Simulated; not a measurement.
## zincblende-structured CmAs

Method: PBE, scalar-relativistic; collinear spin; PAW, 420 eV, Γ-centred 10×10×10 mesh, 0.05 eV Gaussian smearing; PAW files: the program's generated set soft_2.

```cif
data_structure
_symmetry_space_group_name_H-M 'P 1'
_symmetry_Int_Tables_number 1
_cell_length_a 4.6606
_cell_length_b 4.6606
_cell_length_c 4.6606
_cell_angle_alpha 60.000
_cell_angle_beta 60.000
_cell_angle_gamma 60.000
_cell_volume 71.58
loop_
_atom_site_label
_atom_site_type_symbol
_atom_site_fract_x
_atom_site_fract_y
_atom_site_fract_z
_atom_site_occupancy
Cm1 Cm 0.00000 0.00000 0.00000 1
As1 As 0.25000 0.25000 0.25000 1
```

The start was a prototype's sites filled with these elements. The Crystallography Open Database lists the compound in space group Fm-3m (rock salt), so this is a trial structure.

The geometry is fixed. Moments are started on Cm in several ways. q is the propagation vector of an order in a doubled cell, in units of this cell's reciprocal vectors; doubled cells take an equivalent mesh or are counted from a ferromagnetic run in the same cell, unless said otherwise. Energies count from the first row, the state in which the cell was relaxed.

The starts:
- ferromagnetic
- no spin polarisation
- antiparallel, q = (0, 0, 1/2)
- antiparallel, q = (0, 1/2, 1/2)

Question: Which start ends lowest?

Answer: None is resolved: all magnetic starts end within 0.9 meV/atom of each other.

```tsv
start	largest typed moment (μB)	ΔE (meV/atom)	gap on the mesh (eV)	P (GPa)	final spin moments (μB)
ferromagnetic	7.38	0.0	0.83	0.0	Cm 6.68
no spin polarisation	0.00	2764.3	metal	-3.3	none
antiparallel, q = (0, 0, 1/2)	7.00	-0.4	1.10	0.0	Cm 6.68, -6.68
antiparallel, q = (0, 1/2, 1/2)	7.00	-0.9	0.84	0.0	Cm 6.68, -6.68
```

The row without spin polarisation prices the pairing of the open shell's electrons, not a magnetic ordering energy.

Only orders that fit these small cells were tried, so the real crystal's order may be another.

Hund's first rule gives Cm³⁺ with 7 f electrons 7 unpaired spins, a spin moment of 7 μB; the run has 6.68 μB on Cm (atomic spheres) and 7.17 f electrons on orthogonalised orbitals. The moment is close to the ion's, so in this run the shell is localised and nearly fully polarised.

Semilocal functionals without a U place occupied f levels too high and empty ones too low, so gaps that touch them come out too small. Spin–orbit coupling, which matters for such heavy elements, is left out. Site moments are of spin, integrated over atomic spheres.

The open shells may stand above their lowest state.

Time and hardware: 6 of the runs behind this (inputs of 2 to 4 atoms) needed 7.4 to 63 s of wall time each (median 31 s), on 2 threads (processor not recorded). The program was a development build.
